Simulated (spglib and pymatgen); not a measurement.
**YSF: one structure**

Space group P4/nmm, origin choice 1 (No. 129); a = b = 3.7730 Å, c = 6.8267 Å, α = β = γ = 90.00°

```
atom  site  symmetry       x       y       z
----  ----  --------  ------  ------  ------
Y       2c       4mm  0.0000  0.5000  0.2272
S       2c       4mm  0.5000  0.0000  0.3544
F       2a      -4m2  0.0000  0.0000  0.0000
```

### Question
List the spots of the zero-order Laue zone for the beam along [101].

### Answer
one of each Friedel pair, out to 0.95 1/Å (kinematic intensities, thin crystal, no double diffraction; above 0.5 % of the strongest):

| hkl | g (1/Å) | d (Å) | I (%) |
|---|---|---|---|
| 1 0 -1 | 0.303 | 3.302 | 24 |
| 1 1 -1 | 0.402 | 2.485 | 12 |
| 1 -1 -1 | 0.402 | 2.485 | 12 |
| 020 | 0.530 | 1.886 | 100 |
| 2 0 -2 | 0.606 | 1.651 | 13 |
| 1 2 -1 | 0.610 | 1.638 | 6.4 |
| 1 -2 -1 | 0.610 | 1.638 | 6.4 |
| 2 1 -2 | 0.661 | 1.513 | 11 |
| 2 -1 -2 | 0.661 | 1.513 | 11 |
| 2 2 -2 | 0.805 | 1.242 | 6.4 |
| 2 -2 -2 | 0.805 | 1.242 | 6.4 |
| 1 3 -1 | 0.851 | 1.175 | 2.3 |
| 1 -3 -1 | 0.851 | 1.175 | 2.3 |
| 3 0 -3 | 0.908 | 1.101 | 9.8 |
| 3 1 -3 | 0.946 | 1.057 | 0.6 |
| 3 -1 -3 | 0.946 | 1.057 | 0.6 |

Coordinates from mp-10086 of the Materials Project (computed, not measured). Analysis: spglib and pymatgen, 0.01 Å.
